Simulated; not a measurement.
Clean, relaxed (001) surface of NbRh, space group P4/mmm (No. 123) (top face towards +c; atoms held fixed, by place in the list: 1, 2):

```
CELL_PARAMETERS angstrom
2.82744 0.00000 0.00000
0.00000 2.82744 0.00000
0.00000 0.00000 22.75122
ATOMIC_POSITIONS crystal
Rh 0.50000 0.50000 0.37361
Nb 0.00000 0.00000 0.45787
Rh 0.50000 0.50000 0.54264
Nb 0.00000 0.00000 0.62402
```

Computed with DFT PBEsol, scalar-relativistic, plane waves, PAW. Plane waves to 420 eV, a k mesh through Γ of 10×10×1 on the computed 4-atom cell and Gaussian smearing (0.10 eV); no spin polarisation. The cell repeats along c with a dipole correction in the vacuum.

O (atom) is put at the top (Nb) at (0.00, 0.00) site, one adsorbate per 8.0 Å², and relaxed. The adsorption energy is E(slab + adsorbate) − E(slab) − E(free adsorbate, spin-polarised where open-shell). Heights count from the highest slab atom after relaxation. Bonded neighbours lie within 1.25 times the sum of covalent radii (1.35 for H) and, on that scale, within 12 % of the closest. With the adsorbate the cell is lengthened along c to keep the vacuum.

Question: How strongly does it bind, and where does its anchoring atom end?

Answer: -6.40 eV; at (0.00, 0.00), 1 bonded neighbour (Nb).

Question: How high does its anchoring atom sit over the highest slab atom, and what is the shortest contact with the surface?

Answer: 1.69 Å; O–Nb 1.69 Å.

Question: The clean face has a work function of 4.95 eV. How does the adsorbate change it?

Answer: By +3.29 eV.

Each end is the local minimum or symmetric point that its start leads to. The slab is only 5.8 Å thick, so the energies aren't converged with thickness.

For at least one of the starts the bottom face's work function also shifts by over 0.1 eV: the slab is too thin to screen the adsorbate, so the work functions aren't converged with thickness.

Spin polarisation was left out, and a magnetic state may lie lower.

Wall time of the runs, where recorded: PBEsol cell relaxation (2 atoms), 46 s on one thread of Arm Neoverse V1; PBEsol relaxation (4 runs, 4 to 5 atoms), 39 s to 2.6 min each on one thread (processor not recorded); PBEsol single point, 2.3 min on 4 threads (processor not recorded). The times give a sense of scale, and aren't a controlled comparison. Some hosts were shared with other jobs. The program was a development build.
